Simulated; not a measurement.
input.yaml

```yaml
crystal:
  lattice:
    - [4.3133918351, 0.0, 0.0]
    - [-2.1566959176, 3.7355069057, 0.0]
    - [0.0, 0.0, 6.3418059686]
  atoms:
    - { symbol: Sn, position: [0.0, 0.0, 0.5] }
    - { symbol: Br, position: [0.6666666667, 0.3333333333, 0.2349479353] }
    - { symbol: Br, position: [0.3333333333, 0.6666666667, 0.7650520647] }
basis:
  ecutwfc: 420
kpoints:
  mp_grid: { grid: [9, 9, 4] }
  band_path:
    path:
      - [[0.0, 0.0, 0.0], [0.5, 0.0, 0.0], [0.33333333, 0.33333333, 0.0], [0.0, 0.0, 0.0], [0.0, 0.0, 0.5], [0.5, 0.0, 0.5], [0.33333333, 0.33333333, 0.5], [0.0, 0.0, 0.5]]
      - [[0.5, 0.0, 0.5], [0.5, 0.0, 0.0]]
      - [[0.33333333, 0.33333333, 0.5], [0.33333333, 0.33333333, 0.0]]
    npoints: 14
hamiltonian:
  xc: pbe
  dispersion: d3bj
scf:
  occupations: { method: gaussian, width: 0.02 }
  n_extra_bands: 7
output:
  forces: true
  stress: true
  eigenvalues: true
  populations: true
  dos: { projected: true, de: 0.02, nscf_kmesh: { grid: [14, 14, 6] } }
  bader: true
  write_density: true
  write_potential: true
  elf: true
  volumetric_format: npy
```

Launched with
```bash
dft run input.yaml --threads 1 --pin off --max-ram 2560MiB --backend cpu --events-out ev --progress --plain --runs-dir out
```

All numbers below come from an electronic-structure code, DFT PBE+D3(BJ), scalar-relativistic, plane waves, PAW.

From the run's log, abridged (final results; tables in files aren't shown):

```
SCF 1 converged in 6 iterations: F = -11593.595675 eV  dr2 = 1.79e-8
SCF converged after 6 iterations
Free energy (F): -11593.595675 eV
Harris-Foulkes:  -11593.595675 eV  (|F-HF|=6.13e-8)
Internal energy: -11593.595675 eV  (E = F + TS)
E sigma→0 (E₀):  -11593.595675 eV
Fermi energy:    4.636005 eV
--- Per-component energies (eV) ---
  E_band       = -199.184110
  E_kinetic    = 449.921859
  E_local      = -1855.878245  (includes V_loc(G=0)·N_el)
  E_nonlocal   = 107.282187
  E_hartree    = 885.761786
  E_xc         = -911.718361
  E_vxc        = -302.661783  (∫ρ·V_xc dr)
  E_paw        = -8624.111471  (= ΣΔE_a)
  E_vpaw       = -369.370694  (= ΣTr[D̂ρ^β])
  E_aug_tail   = -0.000001  (compensation charges beyond the density's cutoff)
  E_ewald      = -1644.134859
  E_disp       = -0.718570  (pairwise vdW)
  E_smearing   =  0.000000  (= −TS)
--- Forces (eV/Å), atoms counted from 1 ---
  atom   1  Sn     0.00000000     0.00000000     0.00000000
  atom   2  Br     0.00000000     0.00000000     0.00228578
  atom   3  Br     0.00000000     0.00000000    -0.00228578
--- Stress (GPa, compression-positive) ---
        0.000813       0.000000       0.000000
        0.000000       0.000813       0.000000
        0.000000       0.000000      -0.022437
  P = ⅓ Tr σ = -0.0069 GPa (-0.069 kbar)
--- Band table (eV; the first three rows and the last of 43) ---
  k-point 0: bands = ["-17.1866", "-17.1821", "-17.1821", "-17.1784", "-17.1784", "-10.7876", "-10.2797", "-2.4864", "1.8822", "1.8822", "1.9024", "1.9024", "2.3408", "2.4583", "5.8872", "7.2609", "7.2609", "10.7808", "11.8610", "12.2551", "12.2551"]
  k-point 1: bands = ["-17.1866", "-17.1821", "-17.1821", "-17.1784", "-17.1784", "-10.7262", "-10.3537", "-2.3948", "1.6334", "1.8006", "1.8006", "1.9991", "1.9991", "3.1921", "5.7407", "7.1716", "7.1716", "10.9771", "11.7921", "11.9048", "11.9048"]
  k-point 2: bands = ["-17.1866", "-17.1821", "-17.1821", "-17.1784", "-17.1784", "-10.6179", "-10.4745", "-2.2965", "1.2966", "1.7668", "1.7668", "2.0483", "2.0483", "3.5751", "5.5679", "7.0863", "7.0863", "11.0647", "11.6635", "11.6635", "12.3524"]
  k-point 42: bands = ["-17.1895", "-17.1895", "-17.1792", "-17.1751", "-17.1751", "-10.2771", "-10.2771", "-2.6798", "0.0710", "0.0710", "0.4669", "2.2013", "2.2013", "3.7039", "7.1089", "7.1089", "7.9475", "11.5926", "11.9438", "11.9438", "12.7250"]
--- Löwdin populations: 3 sites ---
  site symbol q [e]
     0     Sn     13.4757
     1     Br      7.2205
     2     Br      7.2205
  spilling = 0.002977 (of n_electrons = 28.000000)
--- Bader charges: 3 sites ---
  site symbol charge [e]  shift [e]
     0     Sn      1.1252     0.0000
     1     Br     -0.5626     0.0000
     2     Br     -0.5626     0.0000
  estimated error of the sums over rays = 9.3e-5 e
```

The calculation finished and met its thresholds.

The run took 36 s on 1 thread of Arm Neoverse V2, on a shared host, peak memory 0.39 GiB.